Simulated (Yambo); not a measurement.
Yambo run on Ca2Ge (anti-fluorite, space group Fm-3m, No. 225). The wavefunctions are PBE (stringent potentials; pw.x of Quantum ESPRESSO, ONCV potentials, no spin-orbit coupling) ones on a 4×4×4 mesh (21 occupied bands); a = b = c = 5.029 Å, α = β = γ = 60.00°.

Yambo input:

```
rim_cut
HF_and_locXC
RandQpts= 1000000
RandGvec= 1 Ry
EXXRLvcs= 124 Ry
VXCRLvcs= 496 Ry
% QPkrange
 1 | 1 | 21 | 22 |
 3 | 3 | 21 | 22 |
 7 | 7 | 21 | 22 |
 8 | 8 | 21 | 22 |
%
```

k points by index: 1 = Γ, 3 = L, 7 = X, 8 = W.

Resulting energies as the program prints them:

```
#    K-point    Band    Eo [eV]    Ehf [eV]    Vxc [eV]    Vnlxc [eV]
#
    1    21    -0.418622    -1.513947    -10.99044    -12.08577
    1    22    1.389149    4.631555    -9.103423    -5.861017
    3    21    -0.076648    -1.227109    -11.19779    -12.34826
    3    22    2.505608    7.773625    -10.81417    -5.546157
    7    21    0.000000    -1.528306    -10.82223    -12.35053
    7    22    0.533935    3.917702    -8.193331    -4.809563
    8    21    -0.331679    -1.834291    -9.598693    -11.10131
    8    22    1.145825    5.092107    -10.15881    -6.212533
```
Exchange alone, without screening.

Geometry relaxed with PBEsol.

The structure is a Materials Project entry; no match was found in the copy of COD used, and its stability was not checked.
